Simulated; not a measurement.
# RaTe (CsCl-type structure)

Level of theory: DFT, PBEsol, scalar-relativistic, no spin polarisation; plane waves to 600 eV with PAW datasets, Γ-centred 6×6×6 mesh, 0.05 eV Gaussian smearing. The datasets are the program's generated set soft_2.

```cif
data_structure
_symmetry_space_group_name_H-M 'P 1'
_symmetry_Int_Tables_number 1
_cell_length_a 4.2594
_cell_length_b 4.2594
_cell_length_c 4.2594
_cell_angle_alpha 90.000
_cell_angle_beta 90.000
_cell_angle_gamma 90.000
_cell_volume 77.27
loop_
_atom_site_label
_atom_site_type_symbol
_atom_site_fract_x
_atom_site_fract_y
_atom_site_fract_z
_atom_site_occupancy
Ra1 Ra 0.00000 0.00000 0.00000 1
Te1 Te 0.50000 0.50000 0.50000 1
```

This is a trial structure: the heavier alkaline earths' oxides and chalcogenides take the rock-salt structure.

The cell above was scaled in volume, its shape and atoms being fixed by the lattice's symmetry. Energies are counted from the cell above.

```json
{"V (Å³/atom)": "37.091", "ΔE (meV/atom)": "7.44", "P from the stress (GPa)": "1.56"}
{"V (Å³/atom)": "37.864", "ΔE (meV/atom)": "1.88", "P from the stress (GPa)": "0.76"}
{"V (Å³/atom)": "38.637", "ΔE (meV/atom)": "0.00", "P from the stress (GPa)": "0.04"}
{"V (Å³/atom)": "39.410", "ΔE (meV/atom)": "1.42", "P from the stress (GPa)": "-0.61"}
{"V (Å³/atom)": "40.182", "ΔE (meV/atom)": "5.79", "P from the stress (GPa)": "-1.19"}
```

Task: Do the energies and the pressures agree? Compare −ΔE/ΔV between neighbouring points (1 meV/Å³ = 0.1602 GPa) with the mean of their pressures.

Result: 
| interval (Å³/atom) | −ΔE/ΔV (GPa) | mean P (GPa) |
| --- | --- | --- |
| 37.09 to 37.86 | 1.2 | 1.2 |
| 37.86 to 38.64 | 0.4 | 0.4 |
| 38.64 to 39.41 | -0.3 | -0.3 |
| 39.41 to 40.18 | -0.9 | -0.9 |
They differ by 0.01 GPa at most.

Task: What do the two routes give for V0, B0 and B0′?

Result: A third-order Birch–Murnaghan fit of the energies: V0 = 38.68 Å³/atom, B0 = 34 GPa, B0′ = 4.4. A polynomial of P in ln V, with B = −dP/d ln V at P = 0: V0 = 38.68 Å³/atom, B0 = 34 GPa, B0′ = 4.4.

B0·V0 = 34.0 GPa × 38.68 Å³ = 8.20 eV/atom sets the scale: near the minimum ΔE ≈ ½ B0 V0 x², with x = V/V0 − 1, and a pressure of 0.3 GPa squeezes the volume by about 1 %. At the ends of the curve: x = −4.1 % predicts 6.9 meV/atom and the run gives 7.4; x = +3.9 % predicts 6.2 meV/atom and the run gives 5.8. Compression costs more and expansion less than the parabola says, since the crystal stiffens as it shrinks; B0′ measures that.

 Spin–orbit coupling, which matters for such heavy elements, is left out.

Cost: 5 of the runs behind this (PBEsol single point; inputs of 2 atoms) took 1.1 to 3.9 s of wall time each (median 1.5 s), on 4 threads (processor not recorded). Launch command: `dft run input.yaml --threads 4 --pin off --max-ram 4096MiB --backend cpu --events-out ev --progress --plain --runs-dir out`. The program was a development build.
